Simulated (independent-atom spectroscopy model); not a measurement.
Simulated: refractive index n = 1 − δ + i β from Henke atomic scattering factors, independent atoms; the tables cover 30 eV to 30 keV.

The intended calculation: Pr₃Ga₂Ni₄, density 8.119 g/cm³, photon energy 524.9 eV.

Q: The run returned δ = 3.106e-04 and β = 9.187e-05. What was wrong with the input?

A: The density was typed ten times too small, and δ and β scale with it. The sound input gives δ = 3.106e-03 and β = 9.187e-04. The typed input was:

```yaml
formula: Pr3Ga2Ni4
density: 0.8119   # g/cm3
photon_energy: 524.9   # eV
```
